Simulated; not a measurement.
## Ir: stiffness from a series of strains

```xyz
1
Lattice="0.0000 1.9197 1.9197 1.9197 0.0000 1.9197 1.9197 1.9197 0.0000" Properties=species:S:1:pos:R:3 pbc="T T T"
Ir    0.0000    0.0000    0.0000
```

The cell comes from COD entry 9008470, which wasn't checked; take it as a given geometry.

Spin–orbit coupling is left out, though it moves levels of the heavy atoms by tenths of an eV or more.

All numbers below come from an electronic-structure code, DFT, PBEsol, all-electron LAPW, scalar-relativistic.

Settings: a Γ-centred 15×15×15 k mesh, Fermi–Dirac smearing of 0.05 eV, basis error target 0.5 meV/atom, no spin polarisation.

The strain is applied along the Cartesian axes of the cell as listed (the other components stay zero). Fractional coordinates are held (clamped ions).

σ is the change of stress from the unstrained cell, whose pressure is -2.83 GPa (positive in compression); in σ tension is positive, so slopes are stress–strain coefficients at that pressure. In a metal the k mesh adds noise.

Only quantities that a quadratic follows smoothly over the whole series are listed; rougher ones are left out.

```tsv
εxx = εyy	σzz (GPa)	σxx (GPa)
-0.0300	-17.13	-31.52
-0.0200	-10.82	-19.76
0.0000	0.00	0.00
0.0100	4.57	8.25
0.0200	8.68	15.54
0.0300	12.41	21.92
```

Q: Fit the series and read off the stiffness at zero strain.

A: Least-squares fits y = p0 + p1 x + p2 x² to the rows give σzz (GPa): p1 = 491, p2 = -2600; σxx (GPa): p1 = 888, p2 = -5300. So 2 C12 = 491 GPa and C11 + C12 = 888 GPa.

Q: One run, at εxx = εyy = -0.0100, is withheld. Predict its row.

A: The fits give -5.20, -9.44; the run gave -5.11, -9.30.

Cost: 7 timed runs behind this took 15 to 49 s of wall time each (median 45 s), on one thread of Arm Neoverse V1 or Intel Xeon Platinum 8488C (Sapphire Rapids). Launch command: `dft run input.yaml --threads 1 --pin off --max-ram 3072MiB --backend cpu --events-out ev --progress --plain --runs-dir out`. The hosts were shared, and the program was a development build.
